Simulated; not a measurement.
SnO$_{2}$ in space group P4_2/nmc (No. 137; Sn on 2a, O on 4d) under volume change, the unnamed program at the r²SCAN level (PAW), shape and atoms relaxed at each volume.

```
V (Å³/atom)  E − E(relaxed) (meV/atom)  P (GPa)  gap on the k-mesh (eV)
-----------  -------------------------  -------  ----------------------
10.373                            54.3    18.86                    2.30
10.714                            22.4    11.28                    2.07
11.056                             5.2     5.05                    1.87
11.398                             0.0     0.01                    1.70
11.740                             4.5    -4.05                    1.56
12.082                            16.6    -7.29                    1.44
12.424                            34.8    -9.66                    1.33
```

Problem. What does a third-order Birch–Murnaghan fit give for V₀, B₀ and B′?

Solution. V₀ = 11.40 Å³/atom, B₀ = 149 GPa, B′ = 6.3.

Problem. How does the gap respond to pressure near equilibrium?

Solution. dE_g/d ln V ≈ -5.2 eV, so dE_g/dP = −(dE_g/d ln V)/B₀ ≈ 35 meV/GPa (for the gap sampled on this mesh).

A made-up cell: these elements were put on the sites of a structure type; neither database checked (COD, Materials Project) lists it. It is not the phase usual at ambient conditions (space group No. 136). The r²SCAN relaxation kept the symmetry of its start. At this level the phase is mechanically unstable. Spin–orbit coupling is left out wherever it is not named.

Potentials: the later of the program's two PAW sets.
